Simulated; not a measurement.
Unnamed-code input:

Unnamed-code input:
```yaml
crystal:
  lattice:
    - [-4.2575756413, 4.2575756413, 4.1542811328]
    - [4.2575756413, -4.2575756413, 4.1542811328]
    - [4.2575756413, 4.2575756413, -4.1542811328]
  atoms:  # started spin-polarised (site moments not shown); ended antiferromagnetic
    - { symbol: Rb, position: [0.5, 0.0, 0.0] }
    - { symbol: Rb, position: [0.5, 0.5, 0.5] }
    - { symbol: Mn, position: [0.0, 0.0, 0.0] }
    - { symbol: F, position: [0.25, 0.25, 0.0] }
    - { symbol: F, position: [0.7815386232, 0.0, 0.7815386232] }
    - { symbol: F, position: [0.2184613768, 0.0, 0.2184613768] }
    - { symbol: F, position: [0.5, 0.7184613768, 0.2184613768] }
    - { symbol: F, position: [0.5, 0.2815386232, 0.7815386232] }
    - { symbol: Rb, position: [0.0, 0.5, 0.0] }
    - { symbol: Rb, position: [0.0, 0.0, 0.5] }
    - { symbol: Mn, position: [0.5, 0.5, 0.0] }
    - { symbol: F, position: [0.75, 0.75, 0.0] }
    - { symbol: F, position: [0.2815386232, 0.5, 0.7815386232] }
    - { symbol: F, position: [0.7184613768, 0.5, 0.2184613768] }
    - { symbol: F, position: [0.0, 0.2184613768, 0.2184613768] }
    - { symbol: F, position: [0.0, 0.7815386232, 0.7815386232] }
kpoints:
  mp_grid: { grid: [5, 5, 5] }
  band_path:
    path:
      - [[0.0, 0.0, 0.0], [0.0, 0.0, 0.5], [-0.5, 0.5, 0.5], [0.0, 0.0, 0.0], [0.4880164811, 0.4880164811, -0.4880164811]]  # Γ-X-M-Γ-Z
      - [[-0.4880164811, 0.5119835189, 0.4880164811], [-0.5, 0.5, 0.5]]  # Z_0-M
      - [[0.0, 0.0, 0.5], [0.25, 0.25, 0.25], [0.0, 0.5, 0.0], [0.0, 0.0, 0.0]]  # X-P-N-Γ
      - [VBM, CBM]
    npoints: 8
hamiltonian:
  xc: r2scan
  pseudopotentials: { kind: paw }
magnetization: { spin_polarized: true }
scf:
  n_extra_bands: 36
  convergence: { dr2_threshold: 0.0000000001 }
  occupations: { method: gaussian, width: 0.02 }
checkpoint: { write: static.run }
output:
  forces: true
  stress: true
  eigenvalues: true
  cutoff_correction: 700 eV
  dos:
    e_range: [-15.0, 12.0]
    de: 0.05
    nscf_kmesh: { grid: [7, 7, 7] }
    projected: { site_lists: { cell: [F, Mn, Rb] } }
```

Output (shortened):

```
Pseudopotentials: kind: paw
Pseudopotential: Rb, paw, valence charge 9
Pseudopotential: Mn, paw, valence charge 15
Pseudopotential: F, paw, valence charge 7
Functional definition: r2SCAN
Crystal: 16 atoms, lattice volume = 301.218 Å³
Basis set: ecut = 500 eV, 7643 PW (Γ), exchange–correlation on 216×216×216 points (64 copies of the dense FFT grid, shifted against one another)
Bands: 104, of which v1, the nominal top of the filled ones, is band 68 counted from 1 (67 counted from 0)
Symmetry: 16 space group operations
Space group: I4/mmm (ITA 139), of the structure as read, at distance tolerance 6.7e-5 Å
k-points: 18 of 125
PAW frozen core: Rb, regenerated for the run's functional
PAW frozen core: Mn, regenerated for the run's functional
PAW frozen core: F, regenerated for the run's functional
Initial density: superposition of atomic densities (chi_scale 0.1, normalization cell, long waves kept (reshape's long-wave potential 0.02 eV rms))
Starting magnetic order: antiferromagnet; a translation exchanges its spin sublattices: spin-degenerate at every k-point
Initial wavefunctions: pseudopotential atomic-orbital guess
Eigensolver: davidson
Functional: x = r2scan, c = r2scan; τ floored in thin density (d = 2e-4 eV/Å³)
spin-down is spin-up translated by (0.5, 0.5, 0) …
Mixer restart at iter 1: flushing history
all-band conjugate gradients solve this SCF's bands
spin=Collinear: Resta preconditioning applied to the charge; magnetization (m = ρ↑ − ρ↓) channel mixes plain (no charge-response kernel on spin).
Mixer restart at iter 6: flushing history
SCF 1 converged in 21 iterations: F = -29036.919658 eV  dr2 = 7.64e-12
Stability not checked (another_mixer)
spin-down is spin-up translated by (0.5, 0.5, 0) …
spin-down is spin-up translated by (0.5, 0.5, 0) …
spin-down is spin-up translated by (0.5, 0.5, 0) …
spin-down is spin-up translated by (0.5, 0.5, 0) …
spin-down is spin-up translated by (0.5, 0.5, 0) …
spin-down is spin-up translated by (0.5, 0.5, 0) …
spin-down is spin-up translated by (0.5, 0.5, 0) …
spin-down is spin-up translated by (0.5, 0.5, 0) …
spin-down is spin-up translated by (0.5, 0.5, 0) …
spin-down is spin-up translated by (0.5, 0.5, 0) …
spin-down is spin-up translated by (0.5, 0.5, 0) …
spin-down is spin-up translated by (0.5, 0.5, 0) …
spin-down is spin-up translated by (0.5, 0.5, 0) …
spin-down is spin-up translated by (0.5, 0.5, 0) …
SCF converged after 21 iterations
Magnetization: 0.0000 μB (68.0000 up, 68.0000 down)
Absolute magnetization: 8.0538 μB (∫|ρ↑−ρ↓|, with the PAW one-centre terms)
Spin contamination: 3.9853 ħ² per cell (⟨S²⟩ above its minimum at these occupations)
Per-site moments (μB) at R_I (Å): [(-1.5987441178802926e-15, 1.2318753559453874), (-3.183054578790501e-16, 1.2318753559453874), (3.2288570288516474, 0.7673455650535462), (1.331499434965558e-16, 0.8568204836400001), (0.020390355996589473, 0.7673455650535462), …
Free energy (F): -29036.919658 eV
Harris-Foulkes:  -29036.919658 eV  (|F-HF|=3.64e-12)
Internal energy: -29036.919658 eV  (E = F + TS)
E sigma→0 (E₀):  -29036.919658 eV
Estimated correction to a cutoff of 700 eV: -0.079398 eV
Fermi energy:    4.446810 eV
--- Per-component energies (eV) ---
  E_band       = -1641.751420
  E_kinetic    = 3450.164835
  E_local      = -17930.799932  (includes V_loc(G=0)·N_el)
  E_nonlocal   = 1909.765186
  E_hartree    = 7173.373080
  E_xc         = -1512.110209
  E_vxc        = -2091.362899  (∫ρ·V_xc dr)
  E_paw        = -15189.163626  (= ΣΔE_a)
  E_vpaw       = -1467.869807  (= ΣTr[D̂ρ^β])
  E_aug_tail   = 0.010331  (compensation charges beyond the density's cutoff)
  E_vtau       = 141.594976  (kinetic-family band-sum trace: ∫τ·v_τ [+ j·A + Jᵃ·Aᵃ] dr)
  E_ewald      = -6936.691612
  E_core_change = -1.467711  (= ΣΔE_core)
  E_smearing   =  0.000000  (= −TS)
  E_closure    =  0.000000  (closes the sum)
  Σ components = -29036.919658   (vs F -29036.919658, Δ=0.00e0)
--- Forces (eV/Å), atoms counted from 1 ---
  atom   1  Rb     0.00000000     0.00000000     0.00000000
  atom   2  Rb     0.00000000     0.00000000     0.00000000
  atom   3  Mn     0.00000000     0.00000000     0.00000000
  atom   4  F      0.00000000     0.00000000     0.00000000
  atom   5  F      0.00000000     0.00001644     0.00000000
  atom   6  F      0.00000000    -0.00001644     0.00000000
  atom   7  F     -0.00001644     0.00000000     0.00000000
  atom   8  F      0.00001644     0.00000000     0.00000000
  atom   9  Rb     0.00000000     0.00000000     0.00000000
  atom  10  Rb     0.00000000     0.00000000     0.00000000
  atom  11  Mn     0.00000000     0.00000000     0.00000000
  atom  12  F      0.00000000     0.00000000     0.00000000
  atom  13  F      0.00000000     0.00001644     0.00000000
  atom  14  F      0.00000000    -0.00001644     0.00000000
  atom  15  F     -0.00001644     0.00000000     0.00000000
  atom  16  F      0.00001644     0.00000000     0.00000000
  max |Σ_I F_I| component: 0.0 eV/Å
--- Stress (GPa, compression-positive) ---
        0.002518       0.000000       0.000000
        0.000000       0.002518       0.000000
        0.000000       0.000000       0.002393
  P = ⅓ Tr σ = 0.0025 GPa (0.025 kbar)
  The stress holds the Pulay correction. Without it, at fixed plane waves, as pw.x and ABINIT print it: P = -0.0908 GPa
  The stress includes an estimate of the error left by incomplete SCF convergence (largest component  0.0000 GPa …
--- Band table (eV; the first three rows and the last of 36) ---
  k-point 0 ↑: bands = ["-81.3860", "-76.0560", "-48.8841", "-48.8841", "-48.7651", "-43.9760", "-43.9760", "-42.6820", "-22.7432", "-22.6617", "-22.6570", "-22.6570", "-20.6419", "-20.5479", "-20.2560", "-20.2442", "-20.2442", "-20.2162", "-20.1985", …
  k-point 1 ↑: bands = ["-81.3860", "-76.0560", "-48.8841", "-48.8841", "-48.7651", "-43.9760", "-43.9760", "-42.6820", "-22.7342", "-22.6680", "-22.6585", "-22.6571", "-20.6524", "-20.5559", "-20.2549", "-20.2455", "-20.2379", "-20.2131", "-20.1999", …
  k-point 2 ↑: bands = ["-81.3860", "-76.0560", "-48.8841", "-48.8841", "-48.7651", "-43.9760", "-43.9760", "-42.6820", "-22.7121", "-22.6854", "-22.6608", "-22.6571", "-20.6690", "-20.5681", "-20.2531", "-20.2472", "-20.2281", "-20.2081", "-20.2021", …
  k-point 17 ↓: bands = ["-81.3860", "-76.0560", "-48.8841", "-48.8841", "-48.7651", "-43.9760", "-43.9760", "-42.6820", "-22.6983", "-22.6905", "-22.6773", "-22.6442", "-20.6976", "-20.5885", "-20.2593", "-20.2295", "-20.2281", "-20.2000", "-20.1968", …
  band table: 104 of 104 bands, residual norms ≤ 1.0e-3 eV
```

Cost: very roughly 10 core-minutes on shared cores.

Space group P4/mmm. The first step of the workflow began from a Materials Project structure, measured or hypothetical; the Crystallography Open Database copy checked does not list it. Its standing as an ambient phase is unchecked. The r²SCAN relaxation kept the symmetry of its start, as lowered by the spin order; whether a distortion lowers the energy is not shown. Spin order of the final state: antiferromagnetic, chosen from 5 collinear starts compared on coarse meshes (ties went to the first, and starts can fall back to one state), not a proven ground state. Other orbital occupations within this spin state were not tried. No Hubbard U is applied. Point labels and valley counts follow the cell and symmetry of the run, lower than the named group. Scalar-relativistic: spin–orbit coupling is off unless named, which matters more the heavier the elements.

Potentials: the later of the program's two PAW sets.

The unnamed code is a plane-wave DFT program.
